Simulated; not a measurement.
Al2O3:
```
Al2O3
1.0
    2.40394     1.38792     4.37421
   -2.40394     1.38792     4.37421
    0.00000    -2.77583     4.37421
Al O
4 6
Direct
  0.14789   0.14789   0.14789
  0.85211   0.85211   0.85211
  0.35211   0.35211   0.35211
  0.64789   0.64789   0.64789
  0.94385   0.55615   0.25000
  0.05615   0.44385   0.75000
  0.25000   0.94385   0.55615
  0.75000   0.05615   0.44385
  0.55615   0.25000   0.94385
  0.44385   0.75000   0.05615
```

Relaxed with PBE. Special points in fractions of this cell's reciprocal vectors: Γ (0.000, 0.000, 0.000); T (0.500, 0.500, 0.500); H2 (0.766, 0.234, 0.500); H0 (0.500, -0.234, 0.234); L (0.500, 0.000, 0.000); S0 (0.367, -0.367, 0.000); S2 (0.633, 0.000, 0.367); F (0.500, 0.000, 0.500).

Problem. List the band energies nearest the valence-band maximum at these points for the unnamed program at the PBE level (PAW).

Solution. In eV from the valence-band maximum; about four levels below and three above (degenerate sets whole), none deeper than 8.9 eV; points with the same levels are listed once.

```tsv
k	below	above
Γ	-0.46 -0.46 -0.03 -0.03 0.00	5.86 8.94 10.40
T	-0.35 -0.35 -0.35 -0.35	8.37 8.37 10.88 10.88
H2	-0.80 -0.80 -0.47 -0.47	9.43 9.43 9.84 9.84
L	-0.86 -0.86 -0.25 -0.25	9.15 9.15 9.38 9.38
S0	-0.84 -0.80 -0.52 -0.26	9.20 9.27 9.50
F	-0.96 -0.87 -0.70 -0.23	9.37 9.51 9.63
```

Space group R-3c (corundum). The cell was relaxed with PBE under the symmetry of its start.

Potentials: the earlier of the program's two PAW sets.
